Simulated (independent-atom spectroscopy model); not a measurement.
# X-ray reflectivity of ZrO₂ / InP

Calculated: specular X-ray reflectivity by Parratt recursion with Névot-Croce roughness and Henke factors; no beam divergence or background; θ is the grazing angle of incidence, not 2θ. Photon energy 6930.3 eV; layers from the top.

| layer | density (g/cm³) | thickness (nm) | roughness of its top (nm) |
| --- | --- | --- | --- |
| ZrO₂ | 5.24 | 6.38 | 0.51 |
| InP | 4.81 | substrate | 0.46 |

```
θ (°)  log₁₀ R
  0.1    -0.01
 0.15    -0.02
  0.2    -0.03
 0.25    -0.05
  0.3    -0.09
 0.35    -0.28
  0.4    -0.72
 0.45    -1.06
  0.5    -1.33
 0.55    -1.59
  0.6    -1.83
 0.65    -2.07
  0.7    -2.29
 0.75    -2.49
  0.8    -2.66
 0.85    -2.80
  0.9    -2.90
 0.95    -2.98
    1    -3.05
 1.05    -3.11
  1.1    -3.18
 1.15    -3.25
  1.2    -3.34
 1.25    -3.44
  1.3    -3.55
 1.35    -3.67
  1.4    -3.80
 1.45    -3.94
  1.5    -4.07
 1.55    -4.18
  1.6    -4.28
 1.65    -4.35
  1.7    -4.40
 1.75    -4.43
  1.8    -4.47
 1.85    -4.50
  1.9    -4.55
 1.95    -4.61
    2    -4.68
 2.05    -4.77
  2.1    -4.87
 2.15    -4.98
  2.2    -5.11
 2.25    -5.24
  2.3    -5.36
 2.35    -5.47
  2.4    -5.55
 2.45    -5.61
  2.5    -5.65
 2.55    -5.67
  2.6    -5.70
 2.65    -5.73
  2.7    -5.78
 2.75    -5.84
  2.8    -5.91
 2.85    -6.00
  2.9    -6.11
 2.95    -6.23
    3    -6.36
 3.05    -6.50
```

The reflectivity stays below one half from 0.4° on. Away from its ends the grid shows no minima deeper than 0.02 in log₁₀ R, and log₁₀ R is -6.5 at 3.05°.
